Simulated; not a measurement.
A starting guess for InMo$_{3}$C:

```xyz
5
Lattice="4.1636 0.0000 0.0000 0.0000 4.1636 0.0000 0.0000 0.0000 4.1636" Properties=species:S:1:pos:R:3 pbc="T T T"
In     0.0000     0.0000     0.0000
Mo     0.0000     2.0818     2.0818
Mo     2.0818     0.0000     2.0818
Mo     2.0818     2.0818     0.0000
C      2.0818     2.0818     2.0818
```

What pressure does PBEsol in a plane-wave PAW code find here?

1.5 GPa.

Cell and atoms are relaxed under the start's symmetry. What changes?

The volume grows by 0.6 % and the energy changes by 0 meV/atom; space group Pm-3m. Structure at the end of this first relaxation, on a coarse k-mesh:
```xyz
5
Lattice="4.1721 0.0000 0.0000 0.0000 4.1721 0.0000 0.0000 0.0000 4.1721" Properties=species:S:1:pos:R:3 pbc="T T T"
In     0.0000     0.0000     0.0000
Mo     0.0000     2.0860     2.0860
Mo     2.0860     0.0000     2.0860
Mo     2.0860     2.0860     0.0000
C      2.0860     2.0860     2.0860
```

The start of the workflow was typed in or built on a structure type; neither database checked (COD, Materials Project) lists it. Its standing as an ambient phase is unchecked. Symmetry was held in the PBEsol relaxation; its stability against distortions is not shown here. The run is not spin-polarised.

Potentials: the later of the program's two PAW sets.
